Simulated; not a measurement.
LaN (rock salt)

```xyz
4
Lattice="0.0000 5.2514 5.2514 2.6257 0.0000 2.6257 2.6257 2.6257 0.0000" Properties=species:S:1:pos:R:3 pbc="T T T"
La     2.6257     2.6257     2.6257
La     2.6257     5.2514     5.2514
N      0.0000     0.0000     0.0000
N      2.6257     2.6257     5.2514
```

The atoms are displaced by Q × the pattern below (from a DFPT mode at L = (0.5, 0.0, 0.0), largest move 1; Q in Å), at fixed cell. It is one choice among 2 degenerate patterns. (q is in reciprocal vectors of the primitive cell; the cell shown is doubled to hold the pattern.)

```json
[
 {"atom": "La1", "x": "0.285", "y": "-0.520", "z": "0.805"},
 {"atom": "La2", "x": "-0.285", "y": "0.520", "z": "-0.805"}
]
```

Atoms not listed stay in place.

The numbers are results of PBEsol (plane waves to 420 eV, PAW, scalar-relativistic), not measurements. k mesh 15×15×15 (Γ-centred), Fermi-Dirac smearing 0.05 eV. E stands for the smeared free energy. With partly filled bands, energies and forces of such displacements shift with the k mesh and the smearing. At this level the bands of LaN touch or barely overlap. LaN is run without spin polarisation. LaN was relaxed with its symmetry unable to fall. The relaxation of LaN began in P3_121 and ended in Fm-3m (rock salt). At this level that structure is a saddle, not a minimum: it has imaginary modes at Γ and X. The zero of ΔE is the undisplaced structure.

```json
[
 {"Q (Å)": "-0.280", "ΔE (eV/cell)": "0.269"},
 {"Q (Å)": "-0.187", "ΔE (eV/cell)": "0.121"},
 {"Q (Å)": "-0.093", "ΔE (eV/cell)": "0.030"},
 {"Q (Å)": "0.000", "ΔE (eV/cell)": "0.000"},
 {"Q (Å)": "0.093", "ΔE (eV/cell)": "0.030"},
 {"Q (Å)": "0.187", "ΔE (eV/cell)": "0.121"},
 {"Q (Å)": "0.280", "ΔE (eV/cell)": "0.269"}
]
```

Question: Which DFPT wavenumber at L = (0.5, 0.0, 0.0) belongs to this mode?
A) 83 cm⁻¹
B) 211 cm⁻¹
C) 244 cm⁻¹
D) 466 cm⁻¹

Answer: A, 83 cm⁻¹. The curvature of the scan gives 83 cm⁻¹

(For displaced atoms, the force is minus the slope of the energy, and its curvature is a force constant, which sets phonon frequencies.)
